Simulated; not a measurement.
ScMo₃C (anti-perovskite, Pm-3m) at seven volumes, DFT-r²SCAN with PAW potentials, scaled uniformly. One row is withheld.

| V (Å³/atom) | P (GPa) |
|---|---|
| 13.649 | 25.34 |
| 14.099 | 15.57 |
| 14.549 | 7.19 |
| 14.999 | 0.00 |
| 15.449 | -6.17 |
| 15.899 | -11.47 |
| 16.349 | ? |

### Question
Fit the shown pressures and predict the withheld one.

### Answer
Third-order Birch–Murnaghan: P = (3/2)B₀(x^(7/2) − x^(5/2))[1 + (3/4)(B′ − 4)(x − 1)] with x = (V₀/V)^(2/3). Least squares on the six rows gives V₀ = 14.999 Å³/atom, B₀ = 221.7 GPa, B′ = 4.07. At V = 16.349, x = 0.9442 and P = -16.04 GPa. The run itself gave -16.00 GPa.

The start of the workflow was typed in or built on a structure type; neither database checked (COD, Materials Project) lists it. Whether it is the stable phase at ambient conditions was not checked. The cell was relaxed with r²SCAN under the symmetry of its start; whether a distortion lowers the energy is not shown. The run is not spin-polarised.

Potentials: the earlier of the program's two PAW sets. The files were generated under PBE; for other functionals the program regenerates the frozen cores, and for LDA and PBEsol the local potential too.
